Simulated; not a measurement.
Crystals of one structure type (Cu3Au type) and one family of elements, relaxed and computed with LDA (plane waves, PAW).

```json
[
 {"crystal": "TiRh3", "V (Å³/atom)": "13.40", "K_Hill (GPa)": "?"},
 {"crystal": "HfRh3", "V (Å³/atom)": "14.43", "K_Hill (GPa)": "264"},
 {"crystal": "ZrRh3", "V (Å³/atom)": "14.56", "K_Hill (GPa)": "255"},
 {"crystal": "HfIr3", "V (Å³/atom)": "14.82", "K_Hill (GPa)": "323"},
 {"crystal": "ZrIr3", "V (Å³/atom)": "14.95", "K_Hill (GPa)": "313"}
]
```

Task: Fit a straight line to ln K against ln V and predict the withheld value.

Result: Least squares on the 4 shown rows: ln K = 6.52 × ln V + (-11.859), with a scatter of 5 %. For TiRh3 this gives 158. The run itself gave 278, far outside the scatter. The fault lies in the line, not in TiRh3: it mixes Rh and Ir compounds, and rises only because the Ir ones are both larger and stiffer. Within each pair (HfRh3 and ZrRh3, HfIr3 and ZrIr3) K falls as V grows, and TiRh3, smaller and stiffer than the other Rh compounds, follows that trend.

Standing as an ambient phase not checked: TiRh3, Cu3Au type; HfRh3, Cu3Au type; ZrRh3, Cu3Au type; HfIr3, Cu3Au type; ZrIr3, Cu3Au type. All cells were relaxed under the symmetry of their starts (and spin orders); stability against distortions was not tested throughout. Rows with no word on spin ran without spin polarisation. Scalar-relativistic: spin–orbit coupling is off unless named, which matters more the heavier the elements.

Potentials: the later of the program's two PAW sets.
